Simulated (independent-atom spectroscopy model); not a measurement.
## X-ray reflectivity of V / CdTe / Si

Model calculation of the specular X-ray reflectivity by Parratt recursion with Névot-Croce roughness and Henke factors; no beam divergence or background; θ is the grazing angle of incidence, not 2θ. Photon energy 6930.3 eV; layers from the top.

| layer | density (g/cm³) | thickness (nm) | roughness of its top (nm) |
| --- | --- | --- | --- |
| V | 5.43 | 1.63 | 0.54 |
| CdTe | 5.06 | 7.04 | 0.54 |
| Si | 2.33 | substrate | 0.28 |

```
θ (°)  log₁₀ R
  0.1    -0.04
 0.15    -0.06
  0.2    -0.09
 0.25    -0.15
  0.3    -0.37
 0.35    -0.56
  0.4    -0.77
 0.45    -1.02
  0.5    -1.31
 0.55    -1.65
  0.6    -2.05
 0.65    -2.46
  0.7    -2.69
 0.75    -2.65
  0.8    -2.55
 0.85    -2.51
  0.9    -2.52
 0.95    -2.59
    1    -2.72
 1.05    -2.89
  1.1    -3.12
 1.15    -3.42
  1.2    -3.74
 1.25    -3.93
  1.3    -3.86
 1.35    -3.72
  1.4    -3.61
 1.45    -3.57
  1.5    -3.59
 1.55    -3.66
  1.6    -3.79
 1.65    -3.97
  1.7    -4.23
 1.75    -4.59
  1.8    -5.04
 1.85    -5.21
  1.9    -4.93
 1.95    -4.69
    2    -4.56
 2.05    -4.50
```

The reflectivity stays below one half from 0.3° on. Away from its ends the grid shows 3 minima deeper than 0.02 in log₁₀ R, and log₁₀ R is -4.5 at 2.05°.
